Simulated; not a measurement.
HgI2 in space group Pnnm (No. 58; Hg on 2a, I on 4g) under volume change, the unnamed program at the PBE level (PAW), shape and atoms relaxed at each volume.

```
V (Å³/atom)  E − E(relaxed) (meV/atom)     P (GPa)  gap on the k-mesh (eV)
-----------  -------------------------  ----------  ----------------------
39.149                      (withheld)  (withheld)              (withheld)
40.440                             3.1        0.45                    0.80
41.731                             0.7        0.18                    0.82
43.021                             0.0        0.00                    0.86
44.312                      (withheld)  (withheld)              (withheld)
45.603                             1.7       -0.18                    0.92
46.893                             3.4       -0.22                    0.96
```

Problem. What belongs in the gaps?

Solution. 
- 44.312, E − E(relaxed) (meV/atom): 0.5
- 44.312, P (GPa): -0.11
- 44.312, gap on the k-mesh (eV): 0.89
- 39.149, E − E(relaxed) (meV/atom): 8.2
- 39.149, P (GPa): 0.84
- 39.149, gap on the k-mesh (eV): 0.77

Problem. What does a third-order Birch–Murnaghan fit give for V₀, B₀ and B′?

Solution. V₀ = 43.02 Å³/atom, B₀ = 5.0 GPa, B′ = 13.7.

Problem. How does the gap respond to pressure near equilibrium?

Solution. dE_g/d ln V ≈ 1.1 eV, so dE_g/dP = −(dE_g/d ln V)/B₀ ≈ -210 meV/GPa (for the gap sampled on this mesh).

A made-up cell: these elements were put on the sites of a structure type; neither database checked (COD, Materials Project) lists it. COD files the formula under space group No. 36, 137, 141, 142, so this cell is another polymorph or a model. Its standing as an ambient phase is unchecked. The cell was relaxed with PBE under the symmetry of its start; whether a distortion lowers the energy is not shown. Scalar-relativistic: spin–orbit coupling is off unless named, which matters more the heavier the elements.

Potentials: the later of the program's two PAW sets.
